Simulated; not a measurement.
S (simple cubic, Pm-3m) at seven volumes, DFT-r²SCAN with PAW potentials, scaled uniformly. One row is withheld.

```tsv
V (Å³/atom)	P (GPa)
15.452	?
15.962	6.44
16.471	3.04
16.981	0.00
17.490	-2.55
17.999	-4.71
18.509	-6.58
```

Q: Fit the shown pressures and predict the withheld one.

A: P = (3/2)B₀(x^(7/2) − x^(5/2))[1 + (3/4)(B′ − 4)(x − 1)] with x = (V₀/V)^(2/3). Least squares on the six rows gives V₀ = 16.984 Å³/atom, B₀ = 91.5 GPa, B′ = 4.14. At V = 15.452, x = 1.0651 and P = 10.52 GPa. The run itself gave 10.37 GPa.

The cell is a constructed one: a structure type filled with these elements; neither database checked (COD, Materials Project) lists it. It is not the phase usual at ambient conditions (space group No. 70). The cell was relaxed with r²SCAN under the symmetry of its start; whether a distortion lowers the energy is not shown.

Potentials: the later of the program's two PAW sets.
